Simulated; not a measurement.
## ThCd₃ in the AuCu3-type structure

The computed numbers are results of PBEsol, scalar-relativistic (no spin polarisation) in a plane-wave PAW code at 420 eV, 8×8×8 k-mesh, Gaussian smearing of 0.05 eV; PAW files: the program's generated set soft_2.

Space group Pm-3m (No. 221). a = 4.619 Å, b = 4.619 Å, c = 4.619 Å, α = 90.00°, β = 90.00°, γ = 90.00°
```
atom  site  symmetry       x       y       z
  Th    1a      m-3m  0.0000  0.0000  0.0000
  Cd    3c    4/mm.m  0.0000  0.5000  0.5000
```

The start was a prototype's sites filled with these elements, not a measured cell.

Q: Which orbitals carry the states at the Fermi level, and how many states are there?

A: Within 0.1 eV of it: Th 6d 79 %, Th 5f 13 % (shares among the projected shells, which hold 71 % of the states there; no valence p shell of Th is among them). The density of states at the Fermi level is about 3.9 states/eV per cell, averaged over 0.3 eV.

Density of states (tetrahedra, averaged over 0.4 eV; states/eV per cell of 4 atoms; energy in eV from the Fermi level; projections on Löwdin-orthogonalised atomic orbitals, summed over sites):

```csv
E,total,Th 5f,Th 6d,Cd 5s,Th 7s,Cd 4d
-5.65,0.7,0.0,0.0,0.4,0.1,0.0
-5.25,0.9,0.0,0.1,0.6,0.1,0.0
-4.85,1.4,0.0,0.3,0.9,0.1,0.0
-4.45,0.8,0.0,0.2,0.5,0.1,0.0
-4.05,0.8,0.0,0.2,0.4,0.1,0.0
-3.65,1.0,0.0,0.2,0.5,0.2,0.0
-3.25,1.3,0.0,0.3,0.6,0.2,0.0
-2.85,1.6,0.0,0.5,0.8,0.1,0.1
-2.45,2.1,0.0,0.6,1.3,0.0,0.1
-2.05,1.5,0.0,0.5,0.7,0.0,0.1
-1.65,1.4,0.1,0.6,0.5,0.1,0.0
-1.25,2.0,0.1,0.9,0.3,0.3,0.1
-0.85,1.5,0.1,0.8,0.2,0.1,0.0
-0.45,4.2,0.2,2.8,0.2,0.1,0.1
-0.05,3.8,0.3,2.2,0.1,0.0,0.1
0.35,2.3,0.4,1.3,0.1,0.0,0.0
0.75,2.2,0.9,0.7,0.2,0.1,0.0
1.15,5.5,3.8,0.7,0.1,0.1,0.0
1.55,8.9,7.7,0.5,0.0,0.0,0.0
1.95,16.5,15.5,0.6,0.0,0.0,0.1
2.35,3.5,2.2,1.0,0.0,0.0,0.0
2.75,3.0,0.8,1.2,0.1,0.3,0.0
3.15,3.3,0.5,1.5,0.2,0.3,0.0
3.55,3.5,0.4,1.5,0.3,0.4,0.0
3.95,2.8,0.4,0.8,0.4,0.2,0.0
4.35,2.5,0.3,0.5,0.5,0.1,0.0
4.75,2.2,0.2,0.5,0.7,0.1,0.0
5.15,2.5,0.1,0.5,0.7,0.2,0.0
```

For elements this heavy, spin–orbit coupling would shift levels and gaps; it isn't included here.

Time and hardware: the PBEsol single point behind this (4 atoms in its input) needed 9.8 s (wall time) on 4 threads (processor not recorded). The program was a development build.
